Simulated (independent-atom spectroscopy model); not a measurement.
# TeI: photoelectron survey

Material: TeI, density 5.565 g/cm³ (from a cell in the Crystallography Open Database). Peak areas are calculated for a homogeneous solid (computed cross sections, dipole angular factors, TPP-2M paths, tabulated binding energies of the elements, no chemical shifts). The TPP-2M gap parameter is set to 0, which shortens the paths if the solid is an insulator. Listed are full shells bound by more than 14 eV, with kinetic energy above 150 eV and area above 1 % of the strongest (a doublet is listed only if both partners pass the cuts on binding and kinetic energy, and then whole if its stronger partner passes 1 %); Auger lines and the 2s levels of N, O and F are left out, and shallow levels are bands in real solids.

Conditions: photon energy 1253.6 eV, 60° between source and analyser.

| binding energy (eV) | assignment | relative intensity |
| --- | --- | --- |
| 40.4 | Te 4d5/2 | 17.4 |
| 41.9 | Te 4d3/2 | 12.1 |
| 48.9 | I 4d5/2 | 19.7 |
| 50.6 | I 4d3/2 | 13.6 |
| 103.3 | Te 4p | 21.9 |
| 123.0 | I 4p | 23.2 |
| 169.4 | Te 4s | 6.1 |
| 186.0 | I 4s | 6.4 |
| 573.0 | Te 3d5/2 | 96.5 |
| 583.4 | Te 3d3/2 | 65.6 |
| 619.3 | I 3d5/2 | 100.0 |
| 630.8 | I 3d3/2 | 67.8 |
| 820.8 | Te 3p3/2 | 34.0 |
| 870.8 | Te 3p1/2 | 14.5 |
| 875.0 | I 3p3/2 | 31.9 |
| 931.0 | I 3p1/2 | 13.2 |
| 1006.0 | Te 3s | 8.2 |
| 1072.0 | I 3s | 7.0 |
